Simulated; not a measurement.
Data:

YN (rock salt)

```yaml
crystal:
  lattice:
    - [0.00000, 4.89567, 4.89567]
    - [2.44784, 0.00000, 2.44784]
    - [2.44784, 2.44784, 0.00000]
  atoms:
    - { symbol: N, position: [0.00000, 0.00000, 0.00000] }
    - { symbol: N, position: [0.50000, 0.00000, 0.00000] }
    - { symbol: Y, position: [0.25000, 0.50000, 0.50000] }
    - { symbol: Y, position: [0.75000, 0.50000, 0.50000] }
```

Scan: atom 1 (N, nearest neighbour Y at 2.448 Å; its periodic images, 3.5 Å or more away, move with it) is displaced along Cartesian [111], direction (0.577, 0.577, 0.577) in Cartesian axes, by s. The other atoms stay.

Calculation: r2SCAN (plane waves to 500 eV, PAW, scalar-relativistic). k mesh 9×9×9 (Γ-centred), Fermi-Dirac smearing 0.05 eV. E stands for the smeared free energy. YN is run without spin polarisation. YN was relaxed with its symmetry unable to fall. The zero of ΔE is the undisplaced structure.

The scan covers s from -0.490 to 0.490 Å in 11 points.

**Question.** Is this a single well or a double well?

**Answer.** A single well with its minimum at or next to zero displacement.

**Question.** Is the energy the same for equal positive and negative displacements?

**Answer.** Even: the same for both signs. With its periodic images moving along, the atom's site symmetry in this cell is -3m.

**Question.** What is the force constant k = d²E/ds² of this move at s = 0?

**Answer.** 5.11 eV/Å².

(A displaced cell: forces are minus the slopes of the energy, force constants its curvatures, and phonons follow from these.)
